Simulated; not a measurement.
AcRu (CrB-type structure)

Computed with an electronic-structure code (plane waves, PAW, 600 eV cutoff): PBE, scalar-relativistic, no spin polarisation, 8×8×8 k-mesh, Gaussian smearing of 0.05 eV; PAW files: the program's generated set soft_2.

```
CELL_PARAMETERS angstrom
2.34102 -5.52215 0.00000
2.34102 5.52215 0.00000
0.00000 0.00000 4.45443
ATOMIC_POSITIONS crystal
Ac 0.85551 0.14449 0.25000
Ac 0.14449 0.85551 0.75000
Ru 0.54233 0.45767 0.25000
Ru 0.45767 0.54233 0.75000
```

The start was a prototype's sites filled with these elements, not a measured cell.

Question: Which orbitals carry the states at the Fermi level, and how many states are there?

Answer: Within 0.1 eV of it: Ru 4d 49 %, Ac 6d 37 % (shares among the projected shells; no valence p shell of Ru is among them; no valence p shell of Ac is among them). The Fermi level sits on a steep edge: the density of states is 2.6, 3.5 and 4.9 states/eV per cell at −0.1, 0 and +0.1 eV.

Density of states (tetrahedra, averaged over 0.4 eV; states/eV per cell of 4 atoms; energy in eV from the Fermi level; projections on Löwdin-orthogonalised atomic orbitals, summed over sites):

```
    E  total  Ru 4d  Ac 6d  Ac 5f  Ac 7s  Ru 5s
-5.25    0.0    0.0    0.0    0.0    0.0    0.0
-4.85    0.1    0.0    0.0    0.0    0.1    0.1
-4.45    0.4    0.0    0.0    0.0    0.1    0.1
-4.05    2.5    1.5    0.3    0.0    0.2    0.4
-3.65    6.5    5.2    0.6    0.1    0.2    0.3
-3.25    3.8    2.8    0.4    0.1    0.4    0.1
-2.85    4.7    3.0    0.7    0.1    0.5    0.3
-2.45    5.3    3.1    1.4    0.1    0.4    0.2
-2.05    7.0    4.1    1.9    0.2    0.2    0.4
-1.65    7.5    5.1    1.4    0.2    0.2    0.4
-1.25    5.5    4.0    0.9    0.2    0.2    0.2
-0.85    6.2    4.4    0.9    0.2    0.3    0.2
-0.45    3.6    2.0    0.9    0.2    0.3    0.2
-0.05    3.5    1.7    1.2    0.2    0.2    0.1
 0.35    5.2    2.2    2.3    0.3    0.2    0.1
 0.75    4.6    1.7    2.2    0.3    0.1    0.1
 1.15    4.6    1.1    2.4    0.5    0.2    0.1
 1.55    4.2    1.2    2.0    0.5    0.1    0.1
 1.95    4.6    1.0    2.4    0.7    0.1    0.1
 2.35    6.4    1.3    3.1    1.2    0.2    0.2
 2.75    3.7    0.6    1.8    0.8    0.1    0.1
 3.15    2.2    0.2    1.0    0.8    0.0    0.0
 3.55    3.5    0.3    1.4    1.5    0.1    0.1
 3.95    6.5    0.4    1.8    3.7    0.1    0.1
 4.35    6.2    0.3    1.3    4.1    0.1    0.1
 4.75    7.6    0.3    1.1    5.8    0.1    0.1
 5.15    6.8    0.3    1.1    5.1    0.1    0.0
```

Spin–orbit coupling, which matters for such heavy elements, is left out.

Run time: a run of the PBE single point behind this (4 atoms in its input) took 3.8 min (wall time) on 2 threads (processor not recorded). The program was a development build.
